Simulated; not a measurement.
RaS in the CsCl-type structure

Method: LDA, scalar-relativistic; no spin polarisation; PAW, 600 eV, 6×6×6 k-mesh, Gaussian smearing of 0.05 eV. The datasets are the program's generated set soft_2.

```cif
data_structure
_symmetry_space_group_name_H-M 'Pm-3m'
_symmetry_Int_Tables_number 221
_cell_length_a 3.8331
_cell_length_b 3.8331
_cell_length_c 3.8331
_cell_angle_alpha 90.000
_cell_angle_beta 90.000
_cell_angle_gamma 90.000
_cell_volume 56.32
loop_
_atom_site_label
_atom_site_type_symbol
_atom_site_symmetry_multiplicity
_atom_site_Wyckoff_symbol
_atom_site_fract_x
_atom_site_fract_y
_atom_site_fract_z
_atom_site_occupancy
Ra1 Ra 1 a 0.00000 0.00000 0.00000 1
S1 S 1 b 0.50000 0.50000 0.50000 1
```

This is a trial structure: the heavier alkaline earths' oxides and chalcogenides take the rock-salt structure.

The cell above was scaled in volume, its shape and atoms being fixed by the lattice's symmetry. Energies are counted from the cell above.

```
V (Å³/atom)  ΔE (meV/atom)  P from the stress (GPa)
     27.033           7.92                     2.34
     27.596           1.90                     1.11
     28.159           0.00                     0.00
     28.723           1.80                    -1.00
     29.286           6.91                    -1.89
```

Question: Do the energies and the pressures agree? Compare −ΔE/ΔV between neighbouring points (1 meV/Å³ = 0.1602 GPa) with the mean of their pressures.

Answer: 
```
interval (Å³/atom)  −ΔE/ΔV (GPa)  mean P (GPa)
    27.03 to 27.60           1.7           1.7
    27.60 to 28.16           0.5           0.6
    28.16 to 28.72          -0.5          -0.5
    28.72 to 29.29          -1.5          -1.4
```
They differ by 0.01 GPa at most.

Question: What do the two routes give for V0, B0 and B0′?

Answer: A third-order Birch–Murnaghan fit of the energies: V0 = 28.16 Å³/atom, B0 = 53 GPa, B0′ = 4.4. A polynomial of P in ln V, with B = −dP/d ln V at P = 0: V0 = 28.16 Å³/atom, B0 = 53 GPa, B0′ = 4.4.

B0·V0 = 52.6 GPa × 28.16 Å³ = 9.24 eV/atom sets the scale: near the minimum ΔE ≈ ½ B0 V0 x², with x = V/V0 − 1, and a pressure of 0.5 GPa squeezes the volume by about 1 %. At the ends of the curve: x = −4.0 % predicts 7.4 meV/atom and the run gives 7.9; x = +4.0 % predicts 7.4 meV/atom and the run gives 6.9. The curve is steeper than the parabola on the compressed side and flatter on the expanded side: the bulk modulus rises with pressure.

These numbers lack spin–orbit coupling.

Time and hardware: 5 of the runs behind this (LDA single point; inputs of 2 atoms) needed 1.4 to 5.2 s of wall time each (median 1.6 s), on 4 threads (processor not recorded). Launch command: `dft run input.yaml --threads 4 --pin off --max-ram 4096MiB --backend cpu --events-out ev --progress --plain --runs-dir out`. The program was a development build.
